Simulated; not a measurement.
# Calculated 119Sn Mössbauer parameters for Ba2SnSe4

Cell: a Materials Project structure (computed, not necessarily an observed phase), taken as it stands.

Space group P2_1/c (No. 14); a = 8.6473, b = 9.4076, c = 12.5785 Å, β = 114.13°.

```csv
site,Wyckoff,site symmetry,x,y,z
Ba1,4e,1,0.9059,0.8847,0.1565
Ba5,4e,1,0.5344,0.8481,0.3404
Sn,4e,1,0.1952,0.8135,0.5065
Se13,4e,1,0.2394,0.8819,0.7118
Se17,4e,1,0.2370,0.0201,0.3906
Se21,4e,1,0.9110,0.6911,0.3940
Se25,4e,1,0.4225,0.6302,0.5416
```

One atom of each set is listed.

All values are calculated (DFT, PBE, plane waves and PAW, scalar-relativistic, 420 eV cutoff, Γ-centred 4×3×3 k-points, Fermi–Dirac smearing 0.02 eV), not measured.

Isomer shifts (against SnO₂) follow from the electron density at the nucleus, δ = α(ρ − ρ₀), with α = 0.099 mm s⁻¹ a₀³ and ρ₀ = 183191.44 a₀⁻³ from a line fitted to 8 measured compounds at this level of theory (rms miss 0.12 mm/s). ΔE_Q = ½eQV_zz(1 + η²/3)^½ with Q = -0.132 b for the 23.9 keV state.

Problem. Where do the absorption lines lie?

Solution. Sn (4 atoms a cell): δ = 1.52, |ΔE_Q| = 0.29 mm/s, a doublet too narrow to resolve, seen as one line at 1.52 mm/s.

The largest force is 0.3 eV/Å, so the atoms aren't at the calculated equilibrium and relaxing them would move these values. Without spin–orbit coupling (the program notes it for Sn) the gradients can shift by some per cent, and by up to a factor of two, as the program warns.

Hardware: 2 threads of Intel Xeon Processor @ 2.50GHz (Skylake/Cascade Lake) (x86_64; 62 cores open to the job, memory cap 5.0 GiB, no GPU), a shared host with a load of 0.9 a core. Wall time 5 min, CPU time 9.8 min, peak memory 3.6 GiB.
